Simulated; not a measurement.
Formation energies at 0 K from the unnamed program at the r²SCAN level (PAW), against the elements in the same set-up, with no fitted corrections:

```
phase                              ΔH_f (eV/atom)
---------------------------------  --------------
TiC, rock salt                             -0.977
Ti2C, Fd-3m (Ti on 32e, C on 16d)          -0.745
TiC2, P-3m1 (Ti on 1a, C on 2d)             0.435
```

Question: Into which mixture of these phases and the elements would TiC2, P-3m1 (Ti on 1a, C on 2d) decompose, and how far above it does it lie?

Answer: The lowest competing mixture is 0.67 TiC + 0.33 C (fractions of atoms) at -0.652 eV/atom, so it lies 1086 meV/atom above it and would decompose. The full set behind this holds at least three quarters of the ordered compounds of these elements in the selection from the Crystallography Open Database that was checked; others could only raise this distance, not make TiC2 stable.

Typed or built starts, not in the databases checked: TiC2, P-3m1 (Ti on 1a, C on 2d). Standing as an ambient phase not checked: Ti2C, Fd-3m (Ti on 32e, C on 16d). All cells were relaxed under the symmetry of their starts (and spin orders); stability against distortions was not tested throughout. Named crystals with no word on spin ran without spin polarisation.

Potentials: the earlier of the program's two PAW sets. The files were generated under PBE; for other functionals the program regenerates the frozen cores, and for LDA and PBEsol the local potential too.

Formation energies count from the lowest solids of the elements computed at the same level, not from gases.
